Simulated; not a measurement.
**How far is this BiSb4O from the hull?**

Computed with DFT PBE, scalar-relativistic, plane waves, PAW. All cells share a 420 eV cutoff and Γ-centred k meshes spaced at most about 0.3 Å⁻¹ (about 0.25 or finer for metals, 2π included). No spin polarisation.

Formation energies are uncorrected and refer to the elements' standard structures at the same level (O₂ as a molecule).

Temperature and zero-point effects are left out. No dispersion correction is applied, so the spacing and binding between layers, chains or molecules are poorly described (Sb2O3 Pccn). Spin–orbit coupling, which can matter for Bi and Sb, is left out.

The competitors are the elements and 14 reference phases of this chemical system (from databases or known types, among them Bi13O20, Bi2O3, Bi3O2, Bi3Sb, Bi3SbO7, Bi4O7, BiO2, BiSb), relaxed at the same level; some compounds that the Crystallography Open Database lists (SbO3) aren't among them, so the margin is a lower bound.

The candidate was reached from: TlBiF4 type (P4/mmm).

Space group P4/mmm (No. 123). a = 4.614 Å, b = 4.614 Å, c = 7.753 Å, α = 90.00°, β = 90.00°, γ = 90.00°
```json
{"atom": "Sb", "site": "4i", "symmetry": "2mm.", "x": "0.5000", "y": "0.0000", "z": "0.8113"}
{"atom": "Bi", "site": "1d", "symmetry": "4/mmm", "x": "0.5000", "y": "0.5000", "z": "0.5000"}
{"atom": "O", "site": "1a", "symmetry": "4/mmm", "x": "0.0000", "y": "0.0000", "z": "0.0000"}
```

Question: Is it stable, and against what?

Answer: Not stable. Its formation energy is 0.254 eV/atom. The lowest competing mixture at this composition is this:

```json
{"phase": "Sb", "space group": "-", "source": "element", "share of atoms": "0.3889", "ΔE_f (eV/atom)": "-0.0015"}
{"phase": "BiSb", "space group": "R3m (No. 160)", "source": "Materials Project", "share of atoms": "0.3333", "ΔE_f (eV/atom)": "-0.008"}
{"phase": "Sb2O3", "space group": "Pccn (No. 56)", "source": "Materials Project", "share of atoms": "0.2778", "ΔE_f (eV/atom)": "-1.283"}
```

The lowest database cell of Sb (-0.0015) lies slightly below the reference, hence the non-zero entry.

The mixture lies at -0.360 eV/atom, and the candidate lies at least 0.61 eV/atom above it. The candidate matches no cell in the subsets of the Crystallography Open Database and the Materials Project at hand. The margin is far too high for a likely synthesis. It holds Sb–Sb pairs (shortest 2.93 Å).
